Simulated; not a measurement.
# Energy ranking of Sc₂GeSe structures

The calculation used DFT PBE, scalar-relativistic, plane waves, PAW. All cells share a 420 eV cutoff and Γ-centred k meshes spaced at most about 0.3 Å⁻¹ (about 0.25 or finer for metals, 2π included). No spin polarisation.

Formation energies are uncorrected and refer to the elements' standard structures at the same level.

Temperature and zero-point effects are left out. The comparison covers the computed candidates alone. The k mesh leaves some 4 meV/atom of noise in the energy of each metallic cell. The reference form of Se is held partly by dispersion forces, which this level lacks.

Invented guesses were relaxed alike, and ends that match in structure were merged. ΔE counts from the first row. Coordination counts Ge or Se atoms around Sc (for each partner element, those within 1.25 times its shortest distance or 1.15 times the sum of covalent radii, where it is the nearest in units of that sum or under 1.3; a slash parts the counts of unlike sites). The ends were matched against large subsets of the Crystallography Open Database and the Materials Project, so a missing match doesn't prove that a structure is unreported.

| # | reached from | type and space group | atoms | Å³/atom | coordination | ΔE (meV/atom) | gap on mesh (eV) | in databases |
| --- | --- | --- | --- | --- | --- | --- | --- | --- |
| 1 | a relaxed cell, shaken at random and relaxed again | P4/mmm (No. 123) | 4 | 20.8 | Sc 6 | 0 | 0.00 | no match |
| 2 | Ti2ReOs type (P4/mmm) | P4/mmm (No. 123) | 4 | 19.5 | Sc 8 | 320 | 0.00 | no match |
| 3 | random cell | P4mm (No. 99) | 4 | 21.0 | Sc 6 | 321 | 0.00 | no match |
| 4 | random cell | P4/mmm (No. 123) | 4 | 19.7 | Sc 8 | 373 | 0.00 | no match |
| 5 | ZrTi2O type (Cmmm) | Cmmm (No. 65) | 4 | 23.7 | Sc 4 | 687 | 0.00 | no match |
| 6 | random cell | P6mm (No. 183) | 4 | 25.7 | Sc 6 | 1108 | 0.00 | no match |
| 7 | random cell | Pmmm (No. 47) | 4 | 34.3 | Sc 2/4 | 1301 | 0.00 | no match |

The lowest: Space group P4/mmm (No. 123), tetragonal, a = 3.894 Å, c = 5.482 Å. Sc on its first site is surrounded by 2 Ge at 2.74 Å and 4 Se at 2.75 Å; Sc on its second site is surrounded by 2 Se at 2.74 Å and 4 Ge at 2.75 Å; Ge has 6 Sc at 2.74–2.75 Å; around Se lie 6 Sc at 2.74–2.75 Å. Its energy over the elements is −1.24 eV/atom. It lies below the elements, which doesn't yet make it stable against other compounds or structures. An observed structure of this formula, if there is one, may be missing.

```cif
data_structure
_symmetry_space_group_name_H-M 'P4/mmm'
_symmetry_Int_Tables_number 123
_cell_length_a 3.8941
_cell_length_b 3.8941
_cell_length_c 5.4818
_cell_angle_alpha 90.000
_cell_angle_beta 90.000
_cell_angle_gamma 90.000
_cell_volume 83.13
loop_
_atom_site_label
_atom_site_type_symbol
_atom_site_symmetry_multiplicity
_atom_site_Wyckoff_symbol
_atom_site_fract_x
_atom_site_fract_y
_atom_site_fract_z
_atom_site_occupancy
Sc1 Sc 1 c 0.50000 0.50000 0.00000 1
Sc2 Sc 1 b 0.00000 0.00000 0.50000 1
Ge1 Ge 1 d 0.50000 0.50000 0.50000 1
Se1 Se 1 a 0.00000 0.00000 0.00000 1
```

The second: Space group P4/mmm (No. 123), tetragonal, a = 3.291 Å, c = 7.196 Å. Around Sc lie 4 Se at 2.92 Å, 4 Ge at 2.96 Å, 4 Sc at 3.29 Å and 2 Sc at 3.53–3.67 Å; around Ge lie 8 Sc at 2.96 Å, 4 Ge at 3.29 Å and 2 Se at 3.60 Å; around Se lie 8 Sc at 2.92 Å, 4 Se at 3.29 Å and 2 Ge at 3.60 Å. Counting Ge or Se atoms around Sc, the first has Sc 6 and the second has Sc 8. Shaken at random and relaxed again, row 4 falls into row 1, 0.37 eV/atom lower, so it is a saddle point or a shallow minimum. Cells without such a test can be saddle points. Some types were kept out of the candidates beforehand, so the set may lack a known form.
